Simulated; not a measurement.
The relaxed structure here is a generated cell of SiW: the first start was made by placing the elements on the sites of a structure type, and the end was not matched to a known phase here, so it may be hypothetical.

A relaxed structure of SiW. The numbers are results of r2SCAN (plane waves to 500 eV, PAW, scalar-relativistic), not measurements.

```cif
data_Si2W2
_chemical_formula_sum 'W2 Si2'
_space_group_name_H-M_alt 'P 1'
_space_group_IT_number 1
_cell_length_a 3.12781
_cell_length_b 3.12781
_cell_length_c 6.98141
_cell_angle_alpha 90.000
_cell_angle_beta 90.000
_cell_angle_gamma 120.000
loop_
_space_group_symop_operation_xyz
  'x, y, z'
loop_
_atom_site_label
_atom_site_type_symbol
_atom_site_fract_x
_atom_site_fract_y
_atom_site_fract_z
_atom_site_occupancy
W1 W 0.00000 0.00000 0.00000 1
W2 W 0.00000 0.00000 0.50000 1
Si1 Si 0.33333 0.66667 0.25000 1
Si2 Si 0.66667 0.33333 0.75000 1
```

**Question.** Determine the symmetry and give the standard cell with its independent sites.

**Answer.** Space group P6₃/mmc (No. 194); a = b = 3.128 Å, c = 6.981 Å, α = β = 90.00°, γ = 120.00°

| atom | site | symmetry | x | y | z |
|---|---|---|---|---|---|
| W | 2a | -3m. | 0.0000 | 0.0000 | 0.0000 |
| Si | 2c | -6m2 | 0.3333 | 0.6667 | 0.2500 |

This is the NiAs type.

**Question.** Give the shortest distances between elements (the closest pairs, up to four, under 3.6 Å).

**Answer.** Si–W 2.51 Å; W–W 3.13 Å; Si–Si 3.13 Å.

* **Volume per atom**: 14.79 Å³
* **Density**: 11.90 g/cm³
* **Band gap**: zero (metallic)
* **Density of states at the Fermi level**: about 0.41 states/eV/atom (0.05 eV Fermi–Dirac broadening, 17×17×7 k-mesh)

No spin polarisation in the result.

The run could not lose the symmetry of its start; a randomly shaken copy of 8 atoms returns to this structure.

All atoms sit on sites fixed by symmetry, so only the cell could relax.
